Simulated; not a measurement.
InBi:
```yaml
crystal:
  lattice:
    - [4.98191, 0.00000, 0.00000]
    - [0.00000, 4.98191, 0.00000]
    - [0.00000, 0.00000, 5.01750]
  atoms:
    - { symbol: In, position: [0.50000, 0.50000, 0.00000] }
    - { symbol: In, position: [0.00000, 0.00000, 0.00000] }
    - { symbol: Bi, position: [0.50000, 0.00000, 0.39386] }
    - { symbol: Bi, position: [0.00000, 0.50000, 0.60614] }
```

Relaxed with PBE. Special points in fractions of this cell's reciprocal vectors: Γ (0.000, 0.000, 0.000); X (0.000, 0.500, 0.000); M (0.500, 0.500, 0.000); Z (0.000, 0.000, 0.500); R (0.000, 0.500, 0.500); A (0.500, 0.500, 0.500).

**Question.** List the band energies nearest the Fermi level at these points for PBE in a plane-wave PAW code.

**Answer.** In eV from the Fermi level; about four levels below and three above (degenerate sets whole), none deeper than 8.9 eV; points with the same levels are listed once.

```tsv
k	below	above
Γ	-3.13 -3.13 -2.64 -2.11	0.65 1.14 1.14
X	-1.93 -1.93 -1.51 -1.51	1.29 1.29 2.63 2.63
M	-6.03 -6.03 -1.22 -1.22	0.10 0.10 0.30 0.30
Z	-1.82 -1.82 -1.09 -1.09 -0.90	1.13 2.43 3.29
R	-0.80 -0.80 -0.01 -0.01	1.92 1.92 5.03 5.03
A	-3.97 -3.97 -3.50 -3.50	4.06 4.06 5.30 5.30
```

Space group P4/nmm. The first step of the workflow began from a Materials Project structure, measured or hypothetical; the Crystallography Open Database files this formula in space group No. 129, but the cells were not matched. Its standing as an ambient phase is unchecked. The PBE relaxation kept the symmetry of its start; whether a distortion lowers the energy is not shown. Spin–orbit coupling is left out wherever it is not named.

Potentials: the later of the program's two PAW sets.
